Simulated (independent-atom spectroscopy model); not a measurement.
**Electron backscattering and penetration of Ba₂NdNbO₆**

Material: Ba₂NdNbO₆, density 6.433 g/cm³ (from a cell in the Crystallography Open Database). Simulated by single-scattering Monte Carlo in a thick homogeneous target (6000 tracks per energy, so values carry statistical noise): Dirac partial-wave elastic cross sections of free atoms and continuous slowing down by the Joy-Luo formula, without straggling or secondary electrons. Tracks are followed down to 3 % of the beam energy or 100 eV, whichever is larger.

Beam tilt 30° from the normal.

| beam (keV) | backscatter coefficient | mean exit energy / beam energy | depth holding 99 % of tracks (nm) | median deposition depth (nm) | radius holding 90 % of exits (nm) |
| --- | --- | --- | --- | --- | --- |
| 5 | 0.39 | 0.73 | 160 | 48 | 87 |
| 7 | 0.40 | 0.73 | 270 | 77 | 140 |
| 20 | 0.42 | 0.74 | 1400 | 410 | 800 |

Run: 0.84 s of CPU time on 1 thread of Intel(R) Xeon(R) Processor @ 2.60GHz (shared host), peak memory 0.87 GiB.
